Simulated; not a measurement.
ZnSe:
Space group F-43m (No. 216); a = b = c = 5.634 Å, α = β = γ = 90.00°

```
atom  site  symmetry       x       y       z
----  ----  --------  ------  ------  ------
Zn      4a      -43m  0.0000  0.0000  0.0000
Se      4d      -43m  0.7500  0.7500  0.7500
```
(The calculation used a cell of 2 atoms; values per cell refer to that cell.)

Relaxed with PBEsol.

Q: Which orbitals make up the states near the band edges in PBEsol (plane waves, PAW)?

A: Top 1 eV of the valence band: Se 4p 91 %, Zn 3d 5 %. Bottom 1 eV of the conduction band: Zn 4s 56 %, Se 4s 22 %, Se 4p 20 %. Projections are on Löwdin-orthogonalised atomic valence shells; empty p or d shells of many metals are not among them.

Q: Tabulate the density of states.

A: States/eV per cell of 2 atoms, in 0.25 eV bins, energy from the valence-band maximum.

| E (eV) | total | Zn 3d | Se 4p | Zn 4s |
|---|---|---|---|---|
| -7.85 | 0.00 | 0.00 | 0.00 | 0.00 |
| -7.60 | 0.00 | 0.00 | 0.00 | 0.00 |
| -7.35 | 0.00 | 0.00 | 0.00 | 0.00 |
| -7.10 | 0.00 | 0.00 | 0.00 | 0.00 |
| -6.85 | 0.00 | 0.00 | 0.00 | 0.00 |
| -6.60 | 14.16 | 13.05 | 0.97 | 0.12 |
| -6.35 | 15.58 | 15.07 | 0.40 | 0.08 |
| -6.10 | 9.86 | 9.52 | 0.11 | 0.09 |
| -5.85 | 0.41 | 0.38 | 0.00 | 0.00 |
| -5.60 | 0.00 | 0.00 | 0.00 | 0.00 |
| -5.35 | 0.09 | 0.00 | 0.06 | 0.02 |
| -5.10 | 0.57 | 0.04 | 0.39 | 0.12 |
| -4.85 | 2.59 | 0.22 | 1.56 | 0.73 |
| -4.60 | 1.34 | 0.16 | 0.77 | 0.32 |
| -4.35 | 0.79 | 0.11 | 0.45 | 0.17 |
| -4.10 | 0.57 | 0.08 | 0.33 | 0.11 |
| -3.85 | 0.44 | 0.06 | 0.26 | 0.08 |
| -3.60 | 0.34 | 0.04 | 0.20 | 0.06 |
| -3.35 | 0.28 | 0.03 | 0.17 | 0.05 |
| -3.10 | 1.13 | 0.08 | 0.94 | 0.05 |
| -2.85 | 1.33 | 0.08 | 1.13 | 0.05 |
| -2.60 | 1.29 | 0.07 | 1.09 | 0.05 |
| -2.35 | 1.59 | 0.08 | 1.39 | 0.05 |
| -2.10 | 1.84 | 0.08 | 1.62 | 0.04 |
| -1.85 | 1.78 | 0.08 | 1.58 | 0.03 |
| -1.60 | 1.75 | 0.08 | 1.56 | 0.03 |
| -1.35 | 1.72 | 0.08 | 1.54 | 0.02 |
| -1.10 | 1.74 | 0.09 | 1.57 | 0.01 |
| -0.85 | 1.33 | 0.07 | 1.20 | 0.01 |
| -0.60 | 0.81 | 0.04 | 0.73 | 0.00 |
| -0.35 | 0.52 | 0.03 | 0.47 | 0.00 |
| -0.10 | 0.17 | 0.01 | 0.16 | 0.00 |
| 0.15 | 0.00 | 0.00 | 0.00 | 0.00 |
| 0.40 | 0.00 | 0.00 | 0.00 | 0.00 |
| 0.65 | 0.00 | 0.00 | 0.00 | 0.00 |
| 0.90 | 0.00 | 0.00 | 0.00 | 0.00 |
| 1.15 | 0.00 | 0.00 | 0.00 | 0.00 |
| 1.40 | 0.00 | 0.00 | 0.00 | 0.00 |
| 1.65 | 0.01 | 0.00 | 0.00 | 0.00 |
| 1.90 | 0.02 | 0.00 | 0.00 | 0.01 |
| 2.15 | 0.04 | 0.00 | 0.01 | 0.02 |
| 2.40 | 0.06 | 0.00 | 0.01 | 0.03 |
| 2.65 | 0.20 | 0.00 | 0.04 | 0.11 |
| 2.90 | 0.51 | 0.00 | 0.10 | 0.24 |
| 3.15 | 0.73 | 0.00 | 0.12 | 0.26 |
| 3.40 | 1.02 | 0.00 | 0.17 | 0.33 |
| 3.65 | 1.71 | 0.00 | 0.31 | 0.57 |
| 3.90 | 1.89 | 0.00 | 0.35 | 0.63 |
| 4.15 | 1.33 | 0.00 | 0.26 | 0.46 |
| 4.40 | 1.00 | 0.00 | 0.19 | 0.30 |
| 4.65 | 0.90 | 0.00 | 0.15 | 0.23 |
| 4.90 | 0.66 | 0.00 | 0.09 | 0.13 |
| 5.15 | 0.69 | 0.00 | 0.08 | 0.12 |
| 5.40 | 1.28 | 0.00 | 0.14 | 0.19 |
| 5.65 | 1.89 | 0.00 | 0.16 | 0.21 |
| 5.90 | 1.42 | 0.00 | 0.10 | 0.12 |

Symmetry was held in the PBEsol relaxation. Scalar-relativistic: spin–orbit coupling is off unless named, which matters more the heavier the elements.

Potentials: the earlier of the program's two PAW sets. The files were generated under PBE; for other functionals the program regenerates the frozen cores, and for LDA and PBEsol the local potential too.
